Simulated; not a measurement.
Data:

MoN:
```
CELL_PARAMETERS angstrom
      2.84401     0.00000     0.00000
     -1.42200     2.46298     0.00000
      0.00000     0.00000     2.82580
ATOMIC_POSITIONS crystal
  Mo 0.00000 0.00000 0.00000
  N  0.66667 0.33333 0.50000
```

This is the PBEsol-relaxed structure. x, y and z are the axes in which the lattice vectors are written.

All from the unnamed program at the PBEsol level (PAW), unless another level is named. Predict the Hill bulk and shear moduli.

378 and 185 GPa.

What about the highest zone-centre frequency?

507 cm^-1.

Predict the elastic constants (relaxed ions, GPa).

C11 = 648, C12 = 192, C13 = 241, C33 = 778, C44 = 132.

Space group P-6m2. The workflow started from a Materials Project entry (that database holds measured and hypothetical structures alike); the Crystallography Open Database copy checked does not list it. COD files the formula under space group No. 186. Whether it is the stable phase at ambient conditions was not checked. The cell was relaxed with PBEsol under the symmetry of its start; whether a distortion lowers the energy is not shown. The run is not spin-polarised. With an odd number of electrons in the cell and no spin polarisation, the count alone makes it a metal. As this level gives no gap, shear constants depend on the k-mesh and smearing (Fermi–Dirac, 0.1 eV here). As this level gives no gap, phonon frequencies hold no LO–TO term and depend on the k-mesh and smearing (Fermi–Dirac, 0.1 eV here). On the denser mesh and wider smearing of the elastic run this cell carries a stress of 0.3 GPa.

Potentials: the earlier of the program's two PAW sets. The files were generated under PBE; for other functionals the program regenerates the frozen cores, and for LDA and PBEsol the local potential too.
